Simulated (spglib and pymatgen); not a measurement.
This cell was written in a non-standard basis with a shifted origin.

```xyz
8
Lattice="-4.0270 6.9749 -4.5103 8.0540 0.0000 0.0000 8.0540 0.0000 -4.5103" Properties=species:S:1:pos:R:3 pbc="T T T"
Br     3.2436     3.2948    -4.5925
Br     9.3916     1.2037    -2.3374
Br     8.9864     4.8774    -6.8477
Br     6.2225     5.4825    -4.5925
Br     6.0075     2.6897    -2.3374
Br     2.8385     6.9685    -4.5925
La     8.1285     2.9236    -4.5925
La     4.1015     5.2486    -6.8477
```

Problem. Reduce this cell to its standard setting and name the space group.

Solution. Hexagonal, point group 6/m, Pearson symbol hP8; the primitive cell holds 8 atoms. Sites, in one of the equivalent choices of origin:

Space group P6₃/m (No. 176); a = b = 8.0540 Å, c = 4.5103 Å, α = β = 90.00°, γ = 120.00°

```tsv
atom	site	symmetry	x	y	z
La	2c	-6..	0.3333	0.6667	0.2500
Br	6h	m..	0.3865	0.2998	0.2500
```

Structure: Materials Project mp-23263, relaxed with DFT. Worked out with spglib and pymatgen to 0.01 Å.
